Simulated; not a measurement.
**Trial structures of KLuO₂**

KLuO₂ was placed in 4 structures, taken from a database of computed structures, borrowed from other compounds or built from prototypes, and relaxed with PBEsol and then r2SCAN+rVV10 in a plane-wave code, symmetry kept. Energies are static, from a final single point; gaps are the least over its mesh and special points. Computed values for non-magnetic cells; some structures come from databases, others from prototypes and may be hypothetical.

| start | ends in | volume (Å³/atom) | energy, r2SCAN+rVV10 (meV/atom) | gap, r2SCAN+rVV10 (eV) | shaken (PBEsol) |
| --- | --- | --- | --- | --- | --- |
| AlCuO2 type (No. 194) | P6_3/mmc | 23.41 | 1718 | metal | falls 1556 meV |
| database cell R-3m (4 atoms) | R-3m | 15.01 | 0 | 4.16 | returns (8 atoms) |
| GaCuS2 type (No. 122) | I-42d | 19.06 | 197 | 3.41 | returns (8 atoms) |
| CaCeN2 type (No. 123) | P4/mmm | 14.31 | 626 | 1.28 | not tested |

Energies count from the lowest cell; the last column tells what a randomly displaced small cell does when relaxed without symmetry, which tests only the distortions that fit it.

Of the symmetric cells the lowest is the one started from database cell R-3m (4 atoms), which ends in R-3m (No. 166), 197 meV an atom below the next (GaCuS2 type (No. 122)). With PBEsol some shaken cells land within 15 meV an atom of the lowest symmetric one. Other structures, not tried here, could lie lower.

The falls are PBEsol's, in meV an atom on the shaken cell's own mesh; a cell that falls isn't a minimum, and its place in the table may change once it distorts.

The cells in order of energy (the first three):
- database cell R-3m (4 atoms): R-3m, 15.01 Å³ an atom. Around K lie 6 O at 2.74 Å; around Lu lie 6 O at 2.25 Å; around O lie 3 Lu at 2.25 Å and 3 K at 2.74 Å.
- GaCuS2 type (No. 122): I-42d, 19.06 Å³ an atom. Around K lie 4 O at 2.71 Å; around Lu lie 4 O at 2.08 Å; around O lie 2 Lu at 2.08 Å and 2 K at 2.71 Å.
- CaCeN2 type (No. 123): P4/mmm, 14.31 Å³ an atom. K has 6 O at 2.35–2.47 Å; Lu has 6 O at 2.35–2.47 Å; O has 2 K at 2.35 Å and 4 Lu at 2.47 Å; O has 2 Lu at 2.35 Å and 4 K at 2.47 Å.

The lowest symmetric cell:
```yaml
crystal:
  lattice:
    - [1.67922, 0.96950, 6.14559]
    - [-1.67922, 0.96950, 6.14559]
    - [0.00000, -1.93900, 6.14559]
  atoms:
    - { symbol: K, position: [0.00000, 0.00000, 0.00000] }
    - { symbol: Lu, position: [0.50000, 0.50000, 0.50000] }
    - { symbol: O, position: [0.22845, 0.22845, 0.22845] }
    - { symbol: O, position: [0.77155, 0.77155, 0.77155] }
```

Spin-orbit coupling is left out.

Wall-clock times with 4 to 8 atoms in the input: r2SCAN+rVV10 single point (4 runs), 24 to 65 s each; PBEsol relaxation (7 runs), 44 s to 13 min each; r2SCAN+rVV10 relaxation (4 runs), 53 s to 2 min each. They ran on 2 to 4 threads of various AMD EPYC, Arm Neoverse and Intel Xeon processors. Launch command of the longest: `dft run input.yaml --threads 2 --pin off --max-ram 2211MiB --backend cpu --events-out ev --progress --plain --runs-dir out`. The times give a sense of scale, and aren't a controlled comparison. The hosts were shared with other jobs. The program was a development build.
